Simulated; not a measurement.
## AcSb, relaxed from a CuPt-type start to space group Fm-3m (read at 0.02 Å), explained

Computed with an electronic-structure code (plane waves, PAW, 600 eV cutoff): PBE, scalar-relativistic, no spin polarisation, 10×10×10 k-mesh, Gaussian smearing of 0.05 eV. The datasets are the program's generated set soft_2.

This is a trial structure made by placing the elements on a prototype's sites, so it needn't be the stable form.

The relaxed structure (symmetry read at 0.01 Å). The structure is trigonal, space group R-3m (No. 166). The conventional cell has a = 4.798 Å, b = 4.798 Å, c = 11.781 Å, α = 90.00°, β = 90.00°, γ = 120.00°. Ac (site symmetry -3m) has 6 Sb at 3.40 Å as nearest neighbours. Around Sb (site symmetry -3m) lie 6 Ac at 3.40 Å. (Neighbours are counted to 15 % beyond the shortest distance.)

Question: Should it be a metal or an insulator?

Answer: Formal charges Ac³⁺, Sb³⁻ balance and leave closed shells on every ion, yet the run finds no gap: the anions' valence bands overlap the cations' empty bands by 0.2 eV on the mesh. Semilocal functionals make gaps too small, by up to about 1 eV in such compounds, so the real crystal may have a narrow gap or be a semimetal.

Question: How ionic is it?

Answer: Bader charges against formal ones: Ac +1.66 (+3), Sb −1.66 (−3). The cations give up 55 % of the formal charge; Bader charges stay under formal ones because the anions' density reaches into the cations' basins, the more so the higher the formal charge and the softer the anion.

Question: How stiff is it, in energy terms?

Answer: B0·V0 = 48.2 GPa × 39.16 Å³ = 11.77 eV/atom sets the scale: near the minimum ΔE ≈ ½ B0 V0 x², with x = V/V0 − 1, and a pressure of 0.5 GPa squeezes the volume by about 1 %. At the ends of the curve: x = −5.5 % predicts 17.8 meV/atom and the run gives 19.6; x = +10.0 % predicts 58.7 meV/atom and the run gives 50.1. Compression costs more and expansion less than the parabola says, since the crystal stiffens as it shrinks; B0′ measures that.

All results together:

| Quantity | Value |
| --- | --- |
| Volume | 39.15 Å³/atom |
| Band gap | zero (semimetal) |
| Density of states at the Fermi level | about 0.05 states/(eV·atom) (so small a value isn't resolved on this mesh) |
| Bader charges | Ac 1.66; Sb -1.66 e |
| f electrons (orthogonalised atomic orbitals) | Ac 0.38 |
| Formation energy from the elements (0 K, uncorrected) | -1.23 eV/atom |
| Bulk modulus (Birch–Murnaghan) | 48 GPa |
| Pressure derivative B0′ | 4.0 |

For elements this heavy, spin–orbit coupling would shift levels and gaps; it isn't included here.

Wall-clock times with 2 atoms in the input, where recorded: PBE fixed-volume relaxation (7 runs), 26 to 37 s each; PBE single point, 67 s. They ran on 2 threads (processor not recorded). The times give a sense of scale, and aren't a controlled comparison. The program was a development build.
